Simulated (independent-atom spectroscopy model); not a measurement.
# Angle-resolved photoemission from 21 nm In on Si

Simulated: angle-resolved photoelectron peak ratio of a uniform film on a substrate, with effective attenuation lengths from TPP-2M inelastic mean free paths (nominal band gaps) corrected for elastic scattering by the single-scattering albedo, Dirac-Hartree-Slater cross sections, magic-angle geometry in the dipole approximation. Angles are from the surface normal. Film In (7.2 g/cm³) on Si (2.33 g/cm³), photon energy 5414.7 eV, peaks In 2p3/2 (film) and Si 1s (substrate).

Attenuation lengths: 2.97 nm for the film peak in the film, 5.82 nm for the substrate peak in the film and 6.42 nm in the substrate.

The ratio is R = R∞·[1 − exp(−d/(L_f cos θ))]/exp(−d/(L_s cos θ)), with L_f and L_s the first two lengths and R∞ = 2.143 the ratio of the bulk signals, which holds the third.

| emission angle (°) | film/substrate ratio |
| --- | --- |
| 0 | 78.9 |
| 10 | 83.4 |
| 20 | 99.4 |
| 30 | 138 |
| 40 | 237 |
